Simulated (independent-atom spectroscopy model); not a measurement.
**Li₂Ce₂Ge₃: electron backscattering and penetration**

Material: Li₂Ce₂Ge₃, density 5.817 g/cm³ (from a cell in the Crystallography Open Database). Monte Carlo simulation with 6000 electron tracks, free-atom Dirac elastic cross sections and the Joy-Luo stopping power; no straggling, secondaries or channelling.

Beam tilt 30° from the normal.

| beam (keV) | backscatter coefficient | mean exit energy / beam energy | depth holding 99 % of tracks (nm) | median deposition depth (nm) | radius holding 90 % of exits (nm) |
| --- | --- | --- | --- | --- | --- |
| 3 | 0.39 | 0.72 | 87 | 24 | 44 |
| 15 | 0.41 | 0.75 | 990 | 290 | 560 |
| 20 | 0.42 | 0.74 | 1600 | 460 | 900 |

Run: 0.95 s of CPU time on 1 thread of Intel(R) Xeon(R) Processor @ 2.60GHz (shared host), peak memory 0.87 GiB.
